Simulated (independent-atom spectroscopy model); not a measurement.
# X-ray reflectivity of Hf / Si

Simulated: specular X-ray reflectivity by Parratt recursion with Névot-Croce roughness and Henke factors; no beam divergence or background; θ is the grazing angle of incidence, not 2θ. Photon energy 8047.8 eV; layers from the top.

| layer | density (g/cm³) | thickness (nm) | roughness of its top (nm) |
| --- | --- | --- | --- |
| Hf | 12.47 | 3.2 | 0.75 |
| Si | 2.33 | substrate | 0.81 |

(θ (°), log₁₀ R): (0.100, -0.02), (0.150, -0.03), (0.200, -0.06), (0.250, -0.25), (0.300, -0.42), (0.350, -0.57), (0.400, -0.71), (0.450, -0.85), (0.500, -0.99), (0.550, -1.13), (0.600, -1.27), (0.650, -1.42), (0.700, -1.57), (0.750, -1.73), (0.800, -1.89), (0.850, -2.06), (0.900, -2.24), (0.950, -2.42), (1.000, -2.62), (1.050, -2.83), (1.100, -3.05), (1.150, -3.29), (1.200, -3.55), (1.250, -3.84), (1.300, -4.16), (1.350, -4.50), (1.400, -4.83), (1.450, -5.06), (1.500, -5.09), (1.550, -5.03), (1.600, -4.98), (1.650, -4.95), (1.700, -4.95), (1.750, -4.98), (1.800, -5.03), (1.850, -5.10), (1.900, -5.19), (1.950, -5.29), (2.000, -5.41), (2.050, -5.54), (2.100, -5.68), (2.150, -5.83), (2.200, -6.00), (2.250, -6.18), (2.300, -6.37), (2.350, -6.57), (2.400, -6.78), (2.450, -7.01), (2.500, -7.24), (2.550, -7.49), (2.600, -7.74), (2.650, -7.99), (2.700, -8.23), (2.750, -8.45), (2.800, -8.62), (2.850, -8.76), (2.900, -8.87), (2.950, -8.97)

The reflectivity stays below one half from 0.3° on. Away from its ends the grid shows 1 minimum deeper than 0.02 in log₁₀ R, and log₁₀ R is -9.0 at 2.95°.
